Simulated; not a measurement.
**MoW, first-principles data**

MoW:
```cif
data_Mo4W4
_chemical_formula_sum 'Mo4 W4'
_space_group_name_H-M_alt 'Fm-3m'
_space_group_IT_number 225
_space_group_name_Hall '-F 4 2 3'
_cell_length_a 5.21191
_cell_length_b 5.21191
_cell_length_c 5.21191
_cell_angle_alpha 90.000
_cell_angle_beta 90.000
_cell_angle_gamma 90.000
loop_
_atom_site_label
_atom_site_type_symbol
_atom_site_symmetry_multiplicity
_atom_site_Wyckoff_symbol
_atom_site_fract_x
_atom_site_fract_y
_atom_site_fract_z
_atom_site_occupancy
Mo1 Mo 4 a 0.00000 0.00000 0.00000 1
W1 W 4 b 0.50000 0.50000 0.50000 1
```
(The calculation used a cell of 2 atoms; values per cell refer to that cell.)

Space group Fm-3m (No. 225), rock salt; conventional cell a = b = c = 5.2119 Å, α = β = γ = 90.00°.

Method: the unnamed program at the r²SCAN level (PAW). The cell and atoms are relaxed at this level. Other levels are named where they apply.

### Cell and energy

* **Volume per atom**: 17.70 Å³
* **Density**: 13.13 g/cm³
* **Formation energy from the elements (no fitted shifts)**: 1.40 eV/atom

### Electronic structure

* **Electronic character**: metallic (no gap)
* **Density of states at the Fermi level**: 1.1 states/eV per atom (mean over ±0.08 eV)
* **Gap with spin–orbit coupling**: none (metallic)

### Mechanics

- Bulk modulus (Birch–Murnaghan fit) = 209 GPa
- Pressure derivative B′ = 4.2
- Elastic constants (relaxed ions, GPa) = C11 = 490, C12 = 71.4, C44 = -103
- Mechanical stability = unstable (C has a negative eigenvalue)

### Charges

Bader charges: Mo -0.01, W +0.01 e

The start of the workflow was typed in or built on a structure type; neither database checked (COD, Materials Project) lists it. It is a hypothetical structure, not the phase that Mo–W alloys take. Symmetry was held in the r²SCAN relaxation. The run is not spin-polarised. Its formation energy is positive at this level, so it is unstable against the elements, and with C44 negative it is not metastable either: only the symmetry held it in this structure. As this level gives no gap, shear constants depend on the k-mesh and smearing (Fermi–Dirac, 0.1 eV here). The references are the lowest solids computed at this level, not always the standard phases. Spin–orbit coupling is left out wherever it is not named.

Potentials: the earlier of the program's two PAW sets. The files were generated under PBE; for other functionals the program regenerates the frozen cores, and for LDA and PBEsol the local potential too.
